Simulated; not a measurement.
An input:

Input:
```yaml
crystal:
  lattice:
    - [-2.7486339176, 2.7486339176, 3.9639525728]
    - [2.7486339176, -2.7486339176, 3.9639525728]
    - [2.7486339176, 2.7486339176, -3.9639525728]
  atoms:
    - { symbol: Ga, position: [0.25, 0.75, 0.5] }
    - { symbol: Ga, position: [0.75, 0.25, 0.5] }
    - { symbol: Pt, position: [0.2935705608, 0.2064294392, 0.5] }
    - { symbol: Pt, position: [0.7064294392, 0.7935705608, 0.5] }
    - { symbol: Pt, position: [0.2064294392, 0.7064294392, 0.9128588785] }
    - { symbol: Pt, position: [0.7935705608, 0.2935705608, 0.0871411215] }
    - { symbol: Pt, position: [0.25, 0.25, 0.0] }
    - { symbol: Pt, position: [0.75, 0.75, 0.0] }
kpoints:
  mp_grid: { grid: [11, 11, 11] }
  band_path:
    path:
      - [[0.0, 0.0, 0.0], [0.0, 0.0, 0.5], [0.25, 0.25, 0.25], [0.0, 0.5, 0.0], [0.0, 0.0, 0.0], [0.5, 0.5, -0.5], [0.3702034442, 0.6297965558, -0.3702034442]]  # Γ-X-P-N-Γ-M-S
      - [[-0.3702034442, 0.3702034442, 0.3702034442], [0.0, 0.0, 0.0]]  # S_0-Γ
      - [[0.0, 0.0, 0.5], [-0.2404068885, 0.2404068885, 0.5]]  # X-R
      - [[0.5, 0.5, -0.2404068885], [0.5, 0.5, -0.5]]  # G-M
    npoints: 12
hamiltonian:
  xc: r2scan
  pseudopotentials: { kind: paw }
scf:
  n_extra_bands: 16
  convergence: { dr2_threshold: 0.0000000001 }
  occupations: { method: gaussian, width: 0.1 }
checkpoint: { write: metal.run }
output:
  forces: true
  stress: true
  eigenvalues: true
  cutoff_correction: 700 eV
  dos:
    e_range: [-15.0, 12.0]
    de: 0.05
    nscf_kmesh: { grid: [16, 16, 16] }
    projected: { site_lists: { cell: [Ga, Pt] } }
```

**Question.** How many symmetry operations and irreducible k-points will the run report?

**Answer.** 16 operations, 126 of 1331 k-points.

**Question.** With a cutoff of 500 eV, how many plane waves at Γ?

**Answer.** 3047.

It took around 7 core-minutes (rough) on shared server cores.

Space group I4/mcm. The workflow started from a Materials Project entry (that database holds measured and hypothetical structures alike); the Crystallography Open Database copy checked does not list it. COD files the formula under space group No. 127, so this cell is another polymorph or a model. Whether it is the stable phase at ambient conditions was not checked. Symmetry was held in the r²SCAN relaxation; whether a distortion lowers the energy is not shown. No spin polarisation was allowed. Spin–orbit coupling is left out wherever it is not named.

Potentials: the later of the program's two PAW sets.

The program is a plane-wave DFT code.
